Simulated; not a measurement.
MgS:
```cif
data_MgS
_chemical_formula_sum 'S1 Mg1'
_space_group_name_H-M_alt 'P 1'
_space_group_IT_number 1
_cell_length_a 4.02872
_cell_length_b 4.02872
_cell_length_c 4.02872
_cell_angle_alpha 60.000
_cell_angle_beta 60.000
_cell_angle_gamma 60.000
loop_
_space_group_symop_operation_xyz
  'x, y, z'
loop_
_atom_site_label
_atom_site_type_symbol
_atom_site_fract_x
_atom_site_fract_y
_atom_site_fract_z
_atom_site_occupancy
S1 S 0.75000 0.75000 0.75000 1
Mg1 Mg 0.00000 0.00000 0.00000 1
```

Relaxed with PBE. PBE in a plane-wave PAW code gives a gap of 3.37 eV.

Problem. What gap does HSE06 give on the same cell (PAW)?

Solution. 4.43 eV, 1.05 eV more. The hybrid was solved on a coarser mesh and at special points; its gap is the smallest among all of these.

| k | v1 PBE | c1 PBE | v1 HSE06 | c1 HSE06 |
|---|---|---|---|---|
| Γ | 0.00 | 3.37 | 0.00 | 4.43 |
| X | -1.00 | 3.90 | ___ | ___ |
| L | -0.32 | 5.05 | ___ | ___ |
| W | -1.28 | 5.52 | ___ | ___ |
| K | -0.79 | 4.83 | ___ | ___ |

Problem. Top valence (v1) and lowest conduction level (c1) in eV from each method's valence maximum (which need not be a listed point): supply the withheld HSE06 values.

Solution. 
- X, v1 HSE06: -1.10
- X, c1 HSE06: 4.87
- W, v1 HSE06: -1.38
- W, c1 HSE06: 6.56
- L, v1 HSE06: -0.35
- L, c1 HSE06: 6.18
- K, v1 HSE06: -0.86
- K, c1 HSE06: 5.86

Cost on shared cores: the PBE run (SCF on a 8×8×8 mesh, then bands and DOS) about 6 core-seconds (a rough figure), the HSE06 run (SCF on 6×6×6, then a few points) around 30 core-seconds (rough); the tasks are unlike.

Space group F-43m (zinc blende). A made-up cell: these elements were put on the sites of a structure type; the Crystallography Open Database copy checked does not list it. COD files the formula under space group No. 225, so this cell is another polymorph or a model. Its standing as an ambient phase is unchecked. Symmetry was held in the PBE relaxation; phonons on a q-mesh show no instability.

Potentials: the later of the program's two PAW sets.
